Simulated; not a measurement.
The relaxed structure here is a generated cell of Hf3N4: the first start was made by a random draw of sites in a space group, and the end was not matched to a known phase here, so it may be hypothetical.

A relaxed structure of Hf3N4. Computed with PBEsol (plane waves to 420 eV, PAW, scalar-relativistic).

```
CELL_PARAMETERS angstrom
      3.31842     0.00000     0.00000
      0.00000     5.04984     0.00000
     -0.60439     0.00000     5.24681
ATOMIC_POSITIONS crystal
  Hf 0.42071 0.50000 0.23863
  Hf 0.57929 0.50000 0.76137
  Hf 0.00000 0.00000 0.50000
  N  0.07938 0.23708 0.88628
  N  0.92062 0.23708 0.11372
  N  0.92062 0.76292 0.11372
  N  0.07938 0.76292 0.88628
```

Find the space group and the Wyckoff positions (tolerance 0.01 Å).

Space group P2/m (No. 10); a = 3.3184 Å, b = 5.0498 Å, c = 5.2815 Å, α = 90.00°, β = 96.57°, γ = 90.00°

```
atom  site  symmetry       x       y       z
----  ----  --------  ------  ------  ------
Hf      2n         m  0.4207  0.5000  0.2386
Hf      1c       2/m  0.0000  0.0000  0.5000
N       4o         1  0.0794  0.2371  0.8863
```

Give the shortest distances between elements (the closest pairs, up to four, under 3.6 Å).

N–N 1.37 Å; Hf–N 2.17 Å; Hf–Hf 2.63 Å.

- Volume per atom: 12.56 Å³
- Density: 11.17 g/cm³
- Band gap: zero (metallic)
- Density of states at the Fermi level: about 0.47 states/eV/atom (0.05 eV Fermi–Dirac broadening, 14×9×9 k-mesh)

The relaxed cell holds bonded N–N pairs (1.37 Å). The run was done without spin polarisation, so magnetism was not tested.

The run could not lose the symmetry of its start, so the end can be a saddle point.
